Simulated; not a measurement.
## What DFT gives for SrAgC

```
CELL_PARAMETERS angstrom
4.24525 0.00000 0.00000
-2.12263 3.67650 0.00000
0.00000 0.00000 7.77156
ATOMIC_POSITIONS crystal
Sr 0.00000 0.00000 0.00000
Sr 0.00000 0.00000 0.50000
Ag 0.33330 0.66670 0.75000
Ag 0.66660 0.33330 0.25000
C 0.33330 0.66670 0.25000
C 0.66660 0.33330 0.75000
```

Level: PBE, no spin polarisation; 420 eV; 9×9×5 Γ-centred mesh; fermi-dirac occupations (width 0.1 eV); the program, fixed geometry.

Task: Is the cell too large or too small?

Result: The pressure is -3.6 GPa (compression positive), so with the atoms held at these fractions the cell would first shrink. The principal stresses -6.6, -6.6, 2.4 GPa differ, so its shape would change too.

Task: Is it stable against the elements?

Result: 0.80 eV an atom against the elements' usual phases (free molecules for gases, crystals otherwise, with no correction for O₂ or N₂), so at this geometry it isn't bound against them. Relaxing would lower it.

Task: Is there a gap?

Result: It is a metal, with about 6.6 states/eV a cell as the mean within 0.25 eV of the Fermi level, mostly C p (80 %).

Task: Describe some of the short contacts.

Result: Ag–C at 2.45 Å: least valence density 0.36 e/Å³ and ELF 0.28 there. Sr–Ag at 3.13 Å: least valence density 0.12 e/Å³ and ELF 0.08 there. Sr–C at 3.13 Å: least valence density 0.10 e/Å³ and ELF 0.08 there. These are pseudo-fields; inside the PAW spheres they differ from the all-electron ones.

Origin: a known structure type with other elements, at an estimated volume, so it need not be a known compound. Caveats: many states at the Fermi level without spin polarisation, so a magnetic state may lie lower.

The run behind this (6 atoms in its input) took 65 s (wall time) on one thread (processor not recorded). The program was a development build.
